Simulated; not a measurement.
Be$_{2}$C:
```cif
data_CBe2
_chemical_formula_sum 'Be2 C1'
_space_group_name_H-M_alt 'P 1'
_space_group_IT_number 1
_cell_length_a 3.01774
_cell_length_b 3.01774
_cell_length_c 3.01774
_cell_angle_alpha 60.000
_cell_angle_beta 60.000
_cell_angle_gamma 60.000
loop_
_space_group_symop_operation_xyz
  'x, y, z'
loop_
_atom_site_label
_atom_site_type_symbol
_atom_site_fract_x
_atom_site_fract_y
_atom_site_fract_z
_atom_site_occupancy
Be1 Be 0.75000 0.75000 0.75000 1
Be2 Be 0.25000 0.25000 0.25000 1
C1 C 0.00000 0.00000 0.00000 1
```

Relaxed with LDA.

Problem. Decompose the optical modes at the zone centre into irreducible representations, and say which are infrared and Raman allowed.

Solution. Point group m-3m: Γ_opt = T1u + T2g. Infrared: T1u. Raman: T2g.

Problem. Assign frequencies (DFPT, LDA (plane waves, PAW); without the LO–TO term).

Solution. T1u 675, T2g 722 cm⁻¹.

Space group Fm-3m (fluorite or antifluorite type). The cell was relaxed with LDA under the symmetry of its start.

Potentials: the earlier of the program's two PAW sets. The files were generated under PBE; for other functionals the program regenerates the frozen cores, and for LDA and PBEsol the local potential too.
